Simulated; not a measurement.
The relaxed structure here is a generated cell of Si: the first start was made by placing the elements on the sites of a structure type, and the end was not matched to a known phase here, so it may be hypothetical. Known forms of Si include space group No. 227.

A relaxed structure of Si. Space group I4/mmm (No. 139), AFLOW prototype A_tI2_139_a (A_a). The numbers are results of r2SCAN (plane waves to 500 eV, PAW, scalar-relativistic), not measurements.

Space group I4/mmm (No. 139); a = 3.312 Å, b = 3.312 Å, c = 2.563 Å, α = 90.00°, β = 90.00°, γ = 90.00°

```
atom  site  symmetry       x       y       z
----  ----  --------  ------  ------  ------
Si      2a     4/mmm  0.0000  0.0000  0.0000
```
(The calculation used a cell of 1 atom; values per cell refer to that cell.)

- Volume per atom = 14.06 Å³
- Band gap = zero (metallic)
- Density of states at the Fermi level = about 0.36 states/eV/atom (0.05 eV Fermi–Dirac broadening, 23×23×23 k-mesh)
- Shortest distances = Si–Si 2.56 Å
- k-mesh = 23×23×23

No spin polarisation in the result.

The run could not lower the symmetry of its start; a shaken copy of this end point relaxes with r2SCAN to P6/mmm (No. 191), 0.23 eV/atom lower.
